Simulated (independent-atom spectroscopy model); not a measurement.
## Electron backscattering and penetration of LuP₅

Material: LuP₅, density 4.663 g/cm³ (from a DFT-relaxed cell). Monte Carlo simulation with 6000 electron tracks, free-atom Dirac elastic cross sections and the Joy-Luo stopping power; no straggling, secondaries or channelling.

Beam tilt 45° from the normal.

```
beam (keV)  backscatter coefficient  mean exit energy / beam energy  depth holding 99 % of tracks (nm)  median deposition depth (nm)  radius holding 90 % of exits (nm)
         3                     0.42                            0.71                                 97                            25                                 57
         7                     0.43                            0.74                                350                            96                                210
        25                     0.46                            0.76                               2700                           760                               1600
```

Run: 0.99 s of CPU time on 1 thread of Intel(R) Xeon(R) Processor @ 2.60GHz (shared host), peak memory 0.87 GiB.
